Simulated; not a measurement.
## TlBiS₂: vacancy hop by nudged elastic band

The input file (plane waves):

```yaml
crystal:
  lattice:
    - [4.10094287, 7.10304142, 1.6e-07]
    - [-4.10094287, 7.10304142, 1.6e-07]
    - [0.0, -2.36768064, 7.28506595]
  atoms:
    - { symbol: Tl, position: [0.2493592, 0.25466192, 0.49879036] }
    - { symbol: Bi, position: [-0.0040343, 0.00180615, 0.0015638] }
    - { symbol: S, position: [0.1275784, 0.131924, 0.7873848] }
    - { symbol: S, position: [0.36707697, 0.36946885, 0.21062356] }
    - { symbol: Tl, position: [0.2540536, 0.74381821, 0.49757487] }
    - { symbol: Bi, position: [0.00206242, 0.5032383, 0.00193625] }
    - { symbol: S, position: [0.1346958, 0.63017888, 0.79088889] }
    - { symbol: S, position: [0.36777292, 0.86689285, 0.21176897] }
    - { symbol: Tl, position: [0.75106153, 0.25039986, 0.49926308] }
    - { symbol: Bi, position: [0.50173298, -0.00164949, 0.00046831] }
    - { symbol: S, position: [0.63213576, 0.13307261, 0.78332827] }
    - { symbol: S, position: [0.86956034, 0.36637612, 0.21158756] }
    - { symbol: Tl, position: [0.74845543, 0.75028537, 0.5029728] }
    - { symbol: S, position: [0.62676839, 0.63513873, 0.78923996] }
    - { symbol: S, position: [0.86616316, 0.86864726, 0.21120493] }
kpoints:
  mp_grid: { grid: [2, 2, 2] }
magnetization:
  spin_polarized: false
scf:
  occupations: { method: fermi_dirac, width: 0.1 }
hamiltonian:
  pseudopotentials: { kind: paw }
  xc: pbe
basis:
  ecutwfc: 420
neb:
  images: 5
  relax_end_points: true
  climbing: true
  f_tol: 0.1
  max_iterations: 40
  order_check: false
  final_atoms:
    - { symbol: Tl, position: [0.2493592, 0.25466192, 0.49879036] }
    - { symbol: Bi, position: [-0.0040343, 0.00180615, 0.0015638] }
    - { symbol: S, position: [0.1275784, 0.131924, 0.7873848] }
    - { symbol: S, position: [0.36707697, 0.36946885, 0.21062356] }
    - { symbol: Tl, position: [0.2540536, 0.74381821, 0.49757487] }
    - { symbol: Bi, position: [-0.49658727, 0.50018602, -0.00410359] }
    - { symbol: S, position: [0.1346958, 0.63017888, 0.79088889] }
    - { symbol: S, position: [0.36777292, 0.86689285, 0.21176897] }
    - { symbol: Tl, position: [0.75106153, 0.25039986, 0.49926308] }
    - { symbol: Bi, position: [0.50173298, -0.00164949, 0.00046831] }
    - { symbol: S, position: [0.63213576, 0.13307261, 0.78332827] }
    - { symbol: S, position: [0.86956034, 0.36637612, 0.21158756] }
    - { symbol: Tl, position: [0.74845543, 0.75028537, 0.5029728] }
    - { symbol: S, position: [0.62676839, 0.63513873, 0.78923996] }
    - { symbol: S, position: [0.86616316, 0.86864726, 0.21120493] }
```

Launch command:

```bash
dft run input.yaml --threads 4 --pin off --max-ram 8192MiB --backend cpu --events-out ev --progress --plain --runs-dir out
```

Origin of the cell: a database entry, scaled a little.

The cell is 2×2×1 cells of TlBiS2 with one Bi taken out; atom 6 (Bi) hops into the empty site, 4.09 Å away before the end points are relaxed. All atoms were shaken by about 0.02 Å first.

Output (shortened):

```
SCF iter   1: F=—  HF=-90186.078998 eV  Δρ=2.92e-3  dr2=3.82e-2  defer=7
SCF iter   2: F=—  HF=-90186.069272 eV  Δρ=1.34e-3  dr2=1.00e-2  defer=14
SCF iter   3: F=—  HF=-90186.067195 eV  Δρ=4.65e-4  dr2=1.89e-3  defer=14
[… 2 lines left out …]
SCF iter   6: F=—  HF=-90186.066575 eV  Δρ=1.68e-5  dr2=2.15e-6  defer=14
SCF iter   7: F=—  HF=-90186.066575 eV  Δρ=5.22e-6  dr2=2.72e-7  defer=14
SCF iter   8: F=-90186.066575 eV  HF=-90186.066575 eV  Δρ=1.70e-6  dr2=2.47e-8
NEB iter   1: max|band force component| = 1.009e1 eV/Å  barrier→ = 6.0776 eV  barrier← = 6.2256 eV  Δτ_max = 0.2000 Å  (62 SCF iters)
NEB iter   2: max|band force component| = 4.040e0 eV/Å  barrier→ = 2.8941 eV  barrier← = 3.0421 eV  Δτ_max = 0.2000 Å  (46 SCF iters)
NEB iter   3: max|band force component| = 2.276e0 eV/Å  barrier→ = 1.7019 eV  barrier← = 1.8498 eV  Δτ_max = 0.1978 Å  (43 SCF iters)
NEB iter   4: max|band force component| = 9.952e-1 eV/Å  barrier→ = 0.9771 eV  barrier← = 1.1251 eV  Δτ_max = 0.1994 Å  (41 SCF iters)
NEB iter   5: max|band force component| = 4.126e-1 eV/Å  barrier→ = 0.7678 eV  barrier← = 0.9158 eV  CI = image 2  Δτ_max = 0.1770 Å  (41 SCF iters)
NEB iter   6: max|band force component| = 3.748e-1 eV/Å  barrier→ = 0.7238 eV  barrier← = 0.8717 eV  CI = image 2  Δτ_max = 0.1966 Å  (40 SCF iters)
NEB iter   7: max|band force component| = 4.196e-1 eV/Å  barrier→ = 0.6873 eV  barrier← = 0.8352 eV  CI = image 2  Δτ_max = 0.1001 Å  (40 SCF iters)
NEB iter   8: max|band force component| = 3.080e-1 eV/Å  barrier→ = 0.6585 eV  barrier← = 0.8064 eV  CI = image 2  Δτ_max = 0.1024 Å  (40 SCF iters)
NEB iter   9: max|band force component| = 2.036e-1 eV/Å  barrier→ = 0.6221 eV  barrier← = 0.7700 eV  CI = image 2  Δτ_max = 0.1008 Å  (40 SCF iters)
NEB iter  10: max|band force component| = 2.111e-1 eV/Å  barrier→ = 0.6063 eV  barrier← = 0.7542 eV  CI = image 2  Δτ_max = 0.1025 Å  (40 SCF iters)
[… 11 lines left out …]
NEB iter  22: max|band force component| = 4.552e-1 eV/Å  barrier→ = 0.5350 eV  barrier← = 0.6829 eV  CI = image 5  Δτ_max = 0.1975 Å  (41 SCF iters)
NEB iter  23: max|band force component| = 2.439e-1 eV/Å  barrier→ = 0.5335 eV  barrier← = 0.6814 eV  CI = image 5  Δτ_max = 0.0620 Å  (44 SCF iters)
NEB iter  24: max|band force component| = 2.119e-1 eV/Å  barrier→ = 0.5320 eV  barrier← = 0.6799 eV  CI = image 5  Δτ_max = 0.2000 Å  (38 SCF iters)
NEB iter  25: max|band force component| = 2.399e-1 eV/Å  barrier→ = 0.5307 eV  barrier← = 0.6786 eV  CI = image 5  Δτ_max = 0.0985 Å  (42 SCF iters)
NEB iter  26: max|band force component| = 1.525e-1 eV/Å  barrier→ = 0.5290 eV  barrier← = 0.6769 eV  CI = image 5  Δτ_max = 0.0998 Å  (37 SCF iters)
NEB iter  27: max|band force component| = 1.063e-1 eV/Å  barrier→ = 0.5274 eV  barrier← = 0.6753 eV  CI = image 5  Δτ_max = 0.1012 Å  (38 SCF iters)
NEB iter  28: max|band force component| = 1.076e-1 eV/Å  barrier→ = 0.5258 eV  barrier← = 0.6737 eV  CI = image 5  Δτ_max = 0.1004 Å  (38 SCF iters)
NEB iter  29: max|band force component| = 1.336e-1 eV/Å  barrier→ = 0.5249 eV  barrier← = 0.6728 eV  CI = image 5  Δτ_max = 0.0501 Å  (36 SCF iters)
NEB iter  30: max|band force component| = 1.071e-1 eV/Å  barrier→ = 0.5241 eV  barrier← = 0.6720 eV  CI = image 5  Δτ_max = 0.0501 Å  (36 SCF iters)
NEB iter  31: max|band force component| = 8.001e-2 eV/Å  barrier→ = 0.5238 eV  barrier← = 0.6717 eV  CI = image 5  Δτ_max = 0.0000 Å  (32 SCF iters)
--- NEB band (7 images, 31 band iterations, 1266 SCF iterations, 166 more in tests of the images' electronic states and relaxations of end points) ---
  forward barrier  = 0.523750 eV
  backward barrier = 0.671675 eV
  lagrangian_above_aufbau_ev (what the smearing adds, to first order; not taken off the barriers): saddle image -0.078172 eV, end points -0.106914 and -0.073710 eV
  climbing image's point = of an order that was not read
  energies are F+E_penalty+E_count in eV, relative to image 0
  image     s (Å)  Δ vs image 0  max|band force component| (eV/Å)
      0    0.0000      0.000000                                 —
      1    1.4818      0.374885                          8.001e-2
      2    2.9648      0.372033                          3.006e-2
      3    4.4474      0.288177                          2.497e-2
      4    5.9288      0.257179                          1.412e-2
  *   5    7.4106      0.523750                          1.096e-2
      6    9.3412     -0.147925                                 —
```

The converged band:

```
image  path over all atoms (Å)  ΔF (eV)   Bi x     y  z (Å)
    0                     0.00    0.000  -2.05  3.56  -0.01
    1                     1.48    0.375  -2.30  2.91   0.30
    2                     2.96    0.372  -2.95  2.20   0.22
    3                     4.45    0.288  -2.89  1.86   0.07
    4                     5.93    0.257  -3.15  1.50  -0.03
    5                     7.41    0.524  -3.41  0.87  -0.21
    6                     9.34   -0.148  -4.11  0.06  -0.13
```

Relaxed start, forces in eV/Å:

```xyz
15
Lattice="4.101 7.103 0.000 -4.101 7.103 0.000 0.000 -2.368 7.285" Properties=species:S:1:pos:R:3:forces:R:3 pbc="T T T" image=0
Tl   -0.002    2.450    3.463   -0.001   -0.006    0.003
Bi   -0.005   -0.005   -0.007   -0.004    0.009   -0.002
S    -0.003    0.013    5.685    0.001    0.002   -0.001
S    -0.004    4.644    1.670    0.002    0.008   -0.003
Tl   -1.991    5.916    3.639    0.006    0.006    0.001
Bi   -2.053    3.557   -0.006    0.003   -0.014   -0.003
S    -2.144    3.454    5.540    0.012   -0.002    0.002
S    -2.139    8.384    1.754    0.007   -0.005    0.002
Tl    1.983    5.919    3.638   -0.004    0.004    0.002
Bi    2.053    3.553   -0.003   -0.010   -0.004   -0.007
S     2.136    3.460    5.548   -0.005   -0.004    0.005
S     2.145    8.380    1.749   -0.011    0.000   -0.001
Tl   -0.008    9.381    3.801   -0.001    0.000    0.001
S    -0.005    7.190    5.627    0.003    0.002    0.004
S    -0.003   11.829    1.602    0.002    0.005   -0.003
```

Highest image (5), forces in eV/Å:

```xyz
15
Lattice="4.101 7.103 0.000 -4.101 7.103 0.000 0.000 -2.368 7.285" Properties=species:S:1:pos:R:3:forces:R:3 pbc="T T T" image=5
Tl    0.055    2.201    4.068    0.001    0.002    0.001
Bi    0.325   -0.250   -0.153    0.006    0.000    0.002
S    -0.781   -0.448    5.641   -0.006    0.000    0.004
S     0.399    4.656    2.256    0.001    0.001    0.002
Tl   -2.318    6.006    3.580    0.003   -0.002   -0.003
Bi   -3.408    0.868   -0.205    0.012    0.000   -0.002
S    -2.113    3.656    5.322   -0.002   -0.001   -0.001
S    -1.677    8.122    1.239   -0.008    0.002    0.000
Tl    1.804    6.320    3.571    0.002   -0.001   -0.008
Bi    1.939    3.672    0.306   -0.002   -0.004    0.005
S     2.006    3.492    5.856   -0.004    0.004   -0.002
S     2.342    8.292    1.939   -0.001   -0.002   -0.001
Tl   -0.077    9.690    3.642    0.000    0.003    0.001
S    -0.232    7.273    5.199   -0.001    0.000    0.001
S     0.001   11.619    1.401   -0.001    0.000    0.001
```

Relaxed end, forces in eV/Å:

```xyz
15
Lattice="4.101 7.103 0.000 -4.101 7.103 0.000 0.000 -2.368 7.285" Properties=species:S:1:pos:R:3:forces:R:3 pbc="T T T" image=6
Tl   -0.042    2.349    3.662   -0.001   -0.004    0.000
Bi   -0.002    0.039   -0.127   -0.002    0.001   -0.006
S    -0.195   -0.256    5.369    0.001    0.003   -0.004
S     0.254    4.807    1.823   -0.002    0.003   -0.001
Tl   -2.054    5.864    3.725    0.004    0.002   -0.003
Bi   -4.109    0.056   -0.128    0.005    0.010   -0.010
S    -2.052    3.584    5.733   -0.001   -0.004    0.011
S    -2.053    8.321    1.559    0.002    0.005    0.005
Tl    2.050    6.143    3.481   -0.003   -0.001    0.011
Bi    2.065    3.687    0.240   -0.005   -0.001   -0.003
S     2.046    3.552    5.707   -0.001   -0.005   -0.001
S     2.049    8.197    1.770    0.000   -0.003    0.004
Tl    0.042    9.459    3.659    0.001   -0.005   -0.003
S     0.143    6.869    5.402   -0.004   -0.003   -0.003
S    -0.214   11.906    1.778    0.007    0.004    0.003
```

Barrier of this path: 0.52 eV forwards, 0.67 eV backwards, after 31 band iterations.

Caveats: no moments, though an odd count or open d shells may carry them; no spin-orbit coupling, though heavy elements are present; the k mesh is coarse if the cell is a metal; a small cell with a neutral vacancy and no spin, whose shape can make like sites unlike; the cell is held at a rescaled volume, and strain moves barriers; the hop was drawn among near neighbours and need not be the easiest path; few images and a loose tolerance, and neither the top nor the ends were tested for their order.

It ran for 15 min on 4 threads of Arm Neoverse V2, on a shared host, peak memory 2.4 GiB, from the program's own first density.
